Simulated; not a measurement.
An unnamed-code run. Input:

Unnamed-code input:
```yaml
crystal:
  lattice:
    - [0.0, 3.3296206722, 3.3296206722]
    - [3.3296206722, 0.0, 3.3296206722]
    - [3.3296206722, 3.3296206722, 0.0]
  atoms:
    - { symbol: Rb, position: [0.0, 0.0, 0.0] }
    - { symbol: Cl, position: [0.5, 0.5, 0.5] }
kpoints:
  mp_grid: { grid: [5, 5, 5] }
  band_path:
    path:
      - [[0.0, 0.0, 0.0], [0.5, 0.0, 0.5], [0.625, 0.25, 0.625]]  # Γ-X-U
      - [[0.375, 0.375, 0.75], [0.0, 0.0, 0.0], [0.5, 0.5, 0.5], [0.5, 0.25, 0.75], [0.5, 0.0, 0.5]]  # K-Γ-L-W-X
    npoints: 5
hamiltonian:
  xc: hse06
  pseudopotentials: { kind: paw }
scf:
  n_extra_bands: 8
  occupations: { method: fixed }
checkpoint: { write: static.run }
output:
  forces: true
  stress: true
  eigenvalues: true
  dos:
    e_range: [-15.0, 12.0]
    de: 0.05
    projected: { site_lists: { cell: [Cl, Rb] } }
```

Output (shortened):

```
WARN output.stress: scf.convergence.dr2_threshold = 1e-7 eV (the SCF's general default) is looser than the 2e-10 eV advised for a printed stress (1e-10 eV for …
WARN output.stress: scf.exx.energy_threshold = 1e-6 eV is looser than the 2e-8 eV advised for a stress under a hybrid functional (1e-8 eV for each atom of the …
Pseudopotentials: kind: paw
Pseudopotential: Rb, paw, valence charge 9
Pseudopotential: Cl, paw, valence charge 7
Functional definition: HSE06
davidson cushion auto → on  (no smearing: the cushion is to keep the highest requested band from converging to the state above it …
Crystal: 2 atoms, lattice volume = 73.827 Å³
Basis set: ecut = 420 eV, 1459 PW (Γ), exchange–correlation on 64×64×64 points (8 copies of the dense FFT grid, shifted against one another)
Bands: 16, of which v1, the nominal top of the filled ones, is band 8 counted from 1 (7 counted from 0)
Symmetry: 48 space group operations
Space group: Fm-3m (ITA 225), of the structure as read, at distance tolerance 4.2e-5 Å
k-points: 10 of 125
PAW frozen core: Rb, regenerated for the run's functional, and the local potential with it
PAW frozen core: Cl, regenerated for the run's functional, and the local potential with it
Initial wavefunctions: pseudopotential atomic-orbital guess
Eigensolver: davidson
Functional: x = pbe(κ = 0.804, μ = 0.2195149727645171), c = pbe(β = 0.06672455060314922), warm-up for x = pbe(κ = 0.804, μ = 0.2195149727645171) + 0.25 (exact …
SCF iter   1: F=—  HF=-4350.763328 eV  |F-HF|=—  |Δ(HF+E_count)|=         —  Δρ=9.62e-4  dr2=7.49e-4  ethr=1.77e-3  ⟨swp⟩=2.0  Hψ=1228  notcnv=0
preconditioner: auto → none
iter 2 solved again at ethr=1.98e-7 eV; its pass at ethr=4.68e-6 eV (dr2=3.17e-5 eV) is discarded
SCF iter   2: F=-4350.763105 eV  HF=-4350.763105 eV  |F-HF|=3.94e-7  |Δ(HF+E_count)|=   2.23e-4  Δρ=2.29e-4  dr2=3.01e-5  ethr=1.98e-7  ⟨swp⟩=3.0  Hψ=865  notcnv=0
SCF 1 stopped early in 2 iterations: F = -4350.763105 eV  dr2 = 3.01e-5
Crystal: 2 atoms, lattice volume = 73.827 Å³
Initial density: handed on by an earlier stage of this run
Initial wavefunctions: those handed on with the density
Functional: x = pbe(κ = 0.804, μ = 0.2195149727645171) + 0.25 (exact − pbe) at short range (hse, ω = 0.20786987370883472 Å⁻¹), c = pbe(β = 0.06672455060314922); HSE06 as pw.x's `hse` composes it (authors' and Libxc's form: `xc: wpbeh`)
Exchange kernel: α = 0.2500, screened, ω = 0.2079 Å⁻¹, Wigner–Seitz truncation, v(0) = 1046.5391 eV·Å³, q-mesh 5×5×5, nearest image of the exchange supercell L …
Frozen-core exchange: fock
SCF iter   1: F=—  HF=-4354.023982 eV  |F-HF|=—  |Δ(HF+E_count)|=         —  Δρ=2.20e-3  dr2=3.29e-3  ethr=1.88e-6  ⟨swp⟩=7.6  Hψ=860  notcnv=0
preconditioner: auto → none
SCF iter   2: F=—  HF=-4354.023081 eV  |F-HF|=—  |Δ(HF+E_count)|=   9.00e-4  Δρ=1.06e-3  dr2=6.06e-4  ethr=1.88e-6  ⟨swp⟩=4.0  Hψ=521  notcnv=0
SCF iter   3: F=—  HF=-4354.024329 eV  |F-HF|=—  |Δ(HF+E_count)|=   1.25e-3  Δρ=3.39e-4  dr2=1.23e-4  ethr=1.88e-6  ⟨swp⟩=3.5  Hψ=449  notcnv=0
SCF iter   4: F=-4354.024296 eV  HF=-4354.024296 eV  |F-HF|=1.40e-7  |Δ(HF+E_count)|=   3.36e-5  Δρ=2.88e-5  dr2=1.32e-6  ethr=7.26e-7  ⟨swp⟩=3.0  Hψ=413  notcnv=0
SCF 2 stopped early in 4 iterations: F = -4354.024296 eV  dr2 = 1.32e-6
hybrid outer 1: dexx = +1.488e-3 eV, tail = 4.55e-6 eV
Crystal: 2 atoms, lattice volume = 73.827 Å³
Exchange kernel: α = 0.2500, screened, ω = 0.2079 Å⁻¹, Wigner–Seitz truncation, v(0) = 1046.5391 eV·Å³, q-mesh 5×5×5, nearest image of the exchange supercell L …
Frozen-core exchange: fock
SCF iter   1: F=—  HF=-4354.024296 eV  |F-HF|=—  |Δ(HF+E_count)|=         —  Δρ=1.81e-5  dr2=4.49e-7  ethr=1.42e-7  ⟨swp⟩=3.3  Hψ=385  notcnv=0
preconditioner: auto → none
SCF iter   2: F=-4354.024296 eV  HF=-4354.024296 eV  |F-HF|=1.36e-11  |Δ(HF+E_count)|=   8.42e-8  Δρ=3.97e-6  dr2=1.20e-8  ethr=2.55e-9  ⟨swp⟩=3.6  Hψ=481  notcnv=0
SCF 3 converged in 2 iterations: F = -4354.024296 eV  dr2 = 1.20e-8
  Residual-converged pass: ⟨swp⟩=3.9  Hψ=385  notcnv=0  max |occ|·‖R‖ = 2.4e-6 eV (tolerance 2.4e-6 eV)  dr2=1.22e-8  dr2_onsite=6.69e-10  max |Δocc| = 0.0e0
hybrid outer 2: dexx = +4.061e-8 eV, tail = 2.55e-8 eV, Δε = 1.33e-3 eV (about 1.40e-4 eV left of the loop's levels)
NSCF: frozen V_eff on 32 k-points
hybrid SCF converged: 2 outer / 6 inner (+2 warm-up), last move |dexx| = 4.06e-8 eV, tail = 2.55e-8 eV
Stability not checked (fock_operator)
Free energy (F): -4354.024296 eV
Frozen-core exchange: fock
Harris-Foulkes:  -4354.024296 eV  (|F-HF|=1.36e-11)
Internal energy: -4354.024296 eV  (E = F + TS)
E sigma→0 (E₀):  -4354.024296 eV
Fermi energy:    -0.207050 eV
--- Per-component energies (eV) ---
  E_band       = -133.666104
  E_kinetic    = 354.721166
  E_local      = -823.001049  (includes V_loc(G=0)·N_el)
  E_nonlocal   = 200.780291
  E_hartree    = 226.111653
  E_xc         = -191.798079
  E_vxc        = -207.739658  (∫ρ·V_xc dr)
  E_exx        = -35.361032  (= α·E_x^exact, valence–valence)
  E_paw        = -3292.128000  (= ΣΔE_a)
  E_vpaw       = -39.929148  (= ΣTr[D̂ρ^β])
  E_aug_tail   = 0.000089  (compensation charges beyond the density's cutoff)
  E_ewald      = -792.869084
  E_core_change = -0.480252  (= ΣΔE_core)
  E_smearing   =  0.000000  (= −TS)
  E_closure    = 0.000002  (closes the sum)
  Σ components = -4354.024296   (vs F -4354.024296, Δ=0.00e0)
  [band-id]    e_kinetic+e_local+e_nonlocal+2·e_hartree+e_vxc+2·e_exx+e_vpaw+e_augmentation_tail = -133.667068   (vs E_band -133.666104, Δ=-9.64e-4)
--- Forces (eV/Å), atoms counted from 1 ---
  atom   1  Rb     0.00000000     0.00000000     0.00000000
  atom   2  Cl     0.00000000     0.00000000     0.00000000
  max |Σ_I F_I| component: 0.0 eV/Å
--- Stress (GPa, compression-positive) ---
        0.001088       0.000000       0.000000
        0.000000       0.001088       0.000000
        0.000000       0.000000       0.001088
  P = ⅓ Tr σ = 0.0011 GPa (0.011 kbar)
  The stress holds the Pulay correction. Without it, at fixed plane waves, as pw.x and ABINIT print it: P = 0.0002 GPa
  The stress includes no estimate of the error left by incomplete SCF convergence: none is made under a hybrid functional.
--- Band table (eV; the first three rows and the last of 10) ---
  k-point 0: bands = ["-25.7922", "-13.3026", "-8.6717", "-8.6717", "-8.6717", "-0.2071", "-0.2071", "-0.2071", "5.9700", "9.1625", "9.1625", "9.1625", "10.2090", "10.2090", "12.9844", "18.2588"]
  k-point 1: bands = ["-25.7871", "-13.3189", "-8.6743", "-8.6743", "-8.6629", "-0.5296", "-0.3215", "-0.3215", "6.8142", "8.9068", "9.6581", "9.6581", "10.7753", "10.7753", "14.4724", "15.7469"]
  k-point 2: bands = ["-25.7789", "-13.3450", "-8.6785", "-8.6785", "-8.6492", "-0.9684", "-0.4970", "-0.4970", "8.3834", "8.9557", "10.9424", "10.9424", "12.0573", "12.0573", "13.4849", "14.0592"]
  k-point 9: bands = ["-25.7744", "-13.2917", "-8.8072", "-8.8036", "-8.6672", "-0.6884", "-0.4928", "-0.4069", "8.3537", "8.9813", "10.3731", "11.1751", "12.2414", "12.3688", "13.2627", "13.9834"]
  band table: 16 of 16 bands, residual norms ≤ 1.0e-3 eV
```

Cost: around 2.9 core-minutes (rough) on shared cores.

The cell was relaxed with HSE06 under the symmetry of its start. Scalar-relativistic: spin–orbit coupling is off unless named, which matters more the heavier the elements.

Potentials: the later of the program's two PAW sets.

The unnamed code is a plane-wave DFT program.
